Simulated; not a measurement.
Here is an unrelaxed guess for SnGeSe₂.

```yaml
crystal:
  lattice:
    - [-2.48299, 3.09521, 3.52844]
    - [2.48299, -3.09521, 3.52844]
    - [2.48299, 3.09521, -3.52844]
  atoms:
    - { symbol: Sn, position: [0.50000, 0.00000, 0.50000] }
    - { symbol: Ge, position: [0.50000, 0.50000, 0.00000] }
    - { symbol: Se, position: [0.17308, 0.00000, 0.17308] }
    - { symbol: Se, position: [0.82692, 0.00000, 0.82692] }
```

Computed with DFT PBE, scalar-relativistic, plane waves, PAW. Plane waves to 420 eV, a k mesh through Γ of 4×4×4 on the computed 4-atom cell and Gaussian smearing (0.10 eV); no spin polarisation.

The zero of energy is the elements' standard structures at the same level; no fitted shifts are applied. The references include grey tin.

Task: Estimate its pressure, forces and energy as it stands.

Result: The pressure is 43.9 GPa (the mean over three directions, positive in compression), the largest force is 7.54 eV/Å, and the energy is +2.55 eV/atom against the elements. The shortest distance is 2.02 Å.

Task: Is it a good guess?

Result: A poor one: relaxing gains about 2.5 eV/atom (the start's value is from the coarse mesh, so the gain is rough) in 30 ionic steps and ends at +0.06 eV/atom on the finer mesh. The symmetry stays Immm (No. 71). The volume per atom shrinks by 6.7 %, from 27.1 to 25.3 Å³. The shortest distance goes from 2.02 Å (Sn–Se) to 2.58 Å (Ge–Se). Conventional cell: a = 3.761 Å, b = 5.764 Å, c = 9.334 Å. Sn has 2 Ge at 2.88 Å and 2 Se at 2.89 Å; around Ge lie 4 Se at 2.58 Å and 2 Sn at 2.88 Å; Se has 2 Ge at 2.58 Å and 1 Sn at 2.89 Å.

The last run used a 14×14×14 mesh for its 4-atom cell and Gaussian smearing of 0.10 eV. The reference form of Se is held partly by dispersion forces, which this level lacks. The relaxation can't lower the symmetry of the start, and the grade says only how near the guess is to its own end. A structure relaxed within its symmetry needn't be a true minimum. Another cell of SnGeSe2 relaxed alike, in Pmc2_1 (a Materials Project cell), lies 0.38 eV/atom lower, so this cell isn't the stable form at this level.

Wall-clock times, where recorded: PBE single point (4 atoms), 4.3 s; PBE cell relaxation (4 runs, 4 to 8 atoms), 48 s to 11 min each. They ran on one thread of Arm Neoverse V2. Launch command: `dft run input.yaml --threads 1 --pin off --max-ram 2560MiB --backend cpu --events-out ev --progress --plain --runs-dir out`. Each time covers all that its run computed. The hosts were shared, so the times are rough. The program was a development build.
